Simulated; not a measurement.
Ti2AlC in space group P6_3/mmc (No. 194; Ti on 4f, Al on 2d, C on 2a), a = 3.0374 Å, b = 3.0374 Å, c = 13.6307 Å, α = 90.00°, β = 90.00°, γ = 120.00°.

Relaxed with PBEsol.

Q: Decompose the optical modes at the zone centre into irreducible representations, and say which are infrared and Raman allowed.

A: Point group 6/mmm: Γ_opt = A1g + 2A2u + 2B1g + 2B2u + E1g + 2E1u + 2E2g + 2E2u. Infrared: A2u, E1u. Raman: A1g, E1g, E2g.

Q: Assign frequencies (DFPT, PBEsol in a plane-wave PAW code).

A: E2u 98, E2g 150, B2u 150, E1u 177, B1g 255, E2g 275, E1g 275, A2u 317, A1g 368, B1g 400, A2u 610, B2u 616, E1u 664, E2u 664 cm⁻¹.

Subscripts of B labels follow the axes of the standard setting.

The first step of the workflow began from a Materials Project structure, measured or hypothetical; the Crystallography Open Database copy checked does not list it. Its standing as an ambient phase is unchecked. The PBEsol relaxation kept the symmetry of its start; its stability against distortions is not shown here. The run is not spin-polarised. As this level gives no gap, phonon frequencies hold no LO–TO term and depend on the k-mesh and smearing (Fermi–Dirac, 0.1 eV here).

Potentials: the earlier of the program's two PAW sets. The files were generated under PBE; for other functionals the program regenerates the frozen cores, and for LDA and PBEsol the local potential too.
